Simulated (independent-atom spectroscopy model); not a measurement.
SnSe₂O₆: neutron scattering length density

Material: SnSe₂O₆, density 4.597 g/cm³ (from a DFT-relaxed cell). Computed from tabulated neutron scattering lengths and cross sections; absorption goes as the wavelength, and magnetic scattering is left out.

Input settings:

```yaml
task: "neutron"
elements: ["Sn", "Se", "O"]
counts: [1, 2, 6]
density: 4.597   # g/cm^3
wavelength: 2.36   # A
hydrogen: "none present"
```

Wavelength 2.36 Å.

| Quantity | Value |
| --- | --- |
| Scattering length density | 4.23 × 10⁻⁶ Å⁻² |
| Critical q | 0.0146 Å⁻¹ |
| Absorption coefficient | 0.234 cm⁻¹ |
| Incoherent coefficient | 0.00492 cm⁻¹ |
| N × coherent cross section (no crystal structure) | 0.343 cm⁻¹ |
| 1/e length, absorption and incoherent | 41.8 mm |
| X-ray scattering length density at Cu Kα (rₑNΣf₁, Henke) | 34.5 × 10⁻⁶ Å⁻² |
